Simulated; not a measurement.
Data:

Ag2S:
```xyz
6
Lattice="2.3218 -3.3821 0.0000 2.3218 3.3821 0.0000 0.0000 0.0000 6.9763" Properties=species:S:1:pos:R:3 pbc="T T T"
Ag     2.3218     0.0002     3.7788
Ag     2.3218    -0.0002     0.2907
Ag     2.3218    -2.5492     2.0351
Ag     2.3218     2.5492     5.5233
S      2.3218     1.6180     2.0345
S      2.3218    -1.6180     5.5227
```

This is the LDA-relaxed structure. x, y and z are the axes in which the lattice vectors are written.

Problem. All from LDA (plane waves, PAW), unless another level is named. Estimate the static dielectric constant ε0 (ions relaxed, cell fixed).

Solution. 20.2 (xx), 14.8 (yy), 20.9 (zz).

Problem. Next, the Born charges (a third of the trace)?

Solution. Ag +0.90 to +0.97, S -1.87 e.

Problem. And the electronic dielectric constant ε∞ (DFPT)?

Solution. 13.6 (xx), 11.9 (yy), 10.3 (zz).

Space group Cmcm (Cmc2₁ at a tight tolerance). The workflow started from a Materials Project entry (that database holds measured and hypothetical structures alike); the Crystallography Open Database copy checked does not list it. COD files the formula under space group No. 4, 14, so this cell is another polymorph or a model. Its standing as an ambient phase is unchecked. The LDA relaxation kept the symmetry of its start; of distortions, only those at the zone centre were tested. The run is not spin-polarised. Scalar-relativistic: spin–orbit coupling is off unless named, which matters more the heavier the elements.

Potentials: the later of the program's two PAW sets.
